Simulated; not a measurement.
# InP: stacking energies as a chain of layer couplings

Level of theory: DFT PBE, scalar-relativistic, plane waves, PAW.

Cutoff 420 eV, Γ-centred meshes of like density (12×12×4 for the 6-atom cell), Gaussian smearing of 0.02 eV, energies at zero smearing and 0 K, each start's symmetry kept, no spin polarisation.

Close-packed stackings of InP (double layers of a tetrahedral net) were relaxed in cell and atoms. Energies are per layer, over the stacking AB. Give each step between layers a spin, σ = +1 for A→B, B→C, C→A and −1 for the reverse, and write the energy per layer as E = E₀ − J₁⟨σᵢσᵢ₊₁⟩ − J₂⟨σᵢσᵢ₊₂⟩.

| stacking | ⟨σᵢσᵢ₊₁⟩ | ⟨σᵢσᵢ₊₂⟩ | E − E(AB) (meV/layer) |
| --- | --- | --- | --- |
| AB | -1 | 1 | 0 |
| ABC | 1 | 1 | -11.1 |
| ABCB | 0 | -1 | -5.8 |
| ABACB | 0.2 | 0.2 | -6.8 |
| ABACAB | -0.333 | -0.333 | -3.9 |
| ABABABCB | -0.5 | 0 | -2.9 |

Problem. Fit J₁ and J₂, and predict the energy of ABCACB.

Solution. Over AB the model reads ΔE = −J₁(⟨σᵢσᵢ₊₁⟩ + 1) − J₂(⟨σᵢσᵢ₊₂⟩ − 1). Least squares on the 5 rows under AB gives J₁ = 5.56 and J₂ = -0.13 meV, with a residual of 0.02 meV rms. For ABCACB the averages are 0.333 and -0.333, so ΔE = -7.6 meV a layer; the calculation gives -7.6. The two couplings carry this family well.

Problem. Which of AB, ABC, ABAC and ABCACB does the model put lowest, and what do isolated faults cost in ABC stacking?

Solution. Over AB the four lie at 0, −2J₁, −J₁ + 2J₂ and (4/3)(J₂ − J₁): AB 0.0, ABC -11.1, ABAC -5.8, ABCACB -7.6 meV a layer, so ABC is lowest. A fault turns some spins; counting the pairs that change sign and dividing by the area of a layer's cell, (√3/2)a² = 15.35 Å² with the cells' mean a = 4.211 Å (1 meV/Å² = 16.02 mJ/m²): intrinsic stacking fault 4(J₁ + J₂) = 21.7 meV, 23 mJ/m²; extrinsic fault 4(J₁ + 2J₂) = 21.2 meV, 22 mJ/m²; twin boundary 2(J₁ + 2J₂) = 10.6 meV, 11 mJ/m². These are model values: no fault cell was computed here.

Cost: 6 runs of about 41 core-minutes in all, on Arm Neoverse V1 (shared hosts).